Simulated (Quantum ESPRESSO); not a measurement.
Band energies of ZnO at +2 % isotropic strain

```
CELL_PARAMETERS angstrom
      0.00000     2.31701     2.31701
      2.31701     0.00000     2.31701
      2.31701     2.31701     0.00000
ATOMIC_POSITIONS crystal
  O  0.25000 0.25000 0.25000
  Zn 0.00000 0.00000 0.00000
```

PBEsol (pw.x of Quantum ESPRESSO, ONCV potentials, scalar-relativistic); path ΓXWKΓLUWLK,UX; energies in eV from the valence-band maximum.

```
k (1/Å)  point  band 9  band 10  band 11  band 12  band 13  band 14  band 15  band 16
-------  -----  ------  -------  -------  -------  -------  -------  -------  -------
0.00         Γ   -4.43    -4.43     0.00     0.00     0.00     0.58    13.11    13.11
0.42             -4.49    -4.40    -1.24    -0.41    -0.41     2.38    11.52    13.10
0.94             -4.55    -4.32    -2.56    -1.58    -1.58     4.70     9.04    11.70
1.36         X   -4.41    -4.30    -3.18    -2.09    -2.09     5.15     8.54    11.09
1.92             -4.42    -4.02    -3.58    -2.73    -2.04     6.89     8.55    10.80
2.03         W   -4.43    -3.98    -3.60    -2.79    -2.04     7.08     8.55    10.78
2.39             -4.40    -4.05    -3.90    -2.60    -1.68     6.62     8.24    10.30
2.51         K   -4.37    -4.05    -3.96    -2.59    -1.61     6.54     8.20    10.28
2.92             -4.46    -4.33    -3.32    -2.15    -0.87     6.05     8.72     9.88
3.33             -4.48    -4.39    -2.13    -0.96    -0.29     3.48    10.44    11.58
3.85             -4.43    -4.43    -0.24    -0.03    -0.01     0.84    12.94    13.11
3.95         Γ   -4.43    -4.43     0.00     0.00     0.00     0.58    13.11    13.11
4.27             -4.44    -4.44    -1.13    -0.13    -0.13     1.82    11.73    13.24
4.81             -4.39    -4.39    -3.38    -0.62    -0.62     4.44     8.53    13.02
5.13         L   -4.35    -4.35    -4.11    -0.75    -0.75     5.26     7.70    12.84
5.23             -4.35    -4.34    -4.11    -0.83    -0.77     5.35     7.69    12.60
5.75             -4.38    -4.22    -4.01    -2.32    -1.35     6.94     7.73    10.22
5.96         U   -4.37    -4.05    -3.96    -2.59    -1.61     6.54     8.20    10.28
6.20             -4.43    -4.03    -3.77    -2.64    -1.84     6.80     8.36    10.35
6.44         W   -4.43    -3.98    -3.60    -2.79    -2.04     7.08     8.55    10.78
6.72             -4.50    -4.07    -3.93    -2.40    -1.62     7.18     7.94    10.17
7.11             -4.37    -4.28    -4.11    -1.25    -0.92     5.92     7.64    11.60
7.39         L   -4.35    -4.35    -4.11    -0.75    -0.75     5.26     7.70    12.84
7.56             -4.36    -4.33    -4.11    -0.94    -0.81     5.50     7.68    12.30
7.89             -4.38    -4.24    -4.07    -1.96    -1.18     6.78     7.55    10.54
8.22         K   -4.37    -4.05    -3.96    -2.59    -1.61     6.54     8.20    10.28
8.22         U   -4.37    -4.05    -3.96    -2.59    -1.61     6.54     8.20    10.28
8.70         X   -4.41    -4.30    -3.18    -2.09    -2.09     5.15     8.54    11.09
```

The PBEsol gap is direct, 0.58 eV at Γ.

Geometry strained from the cell relaxed with PBEsol, atoms relaxed again.

This is not the ordinary phase of the substance.
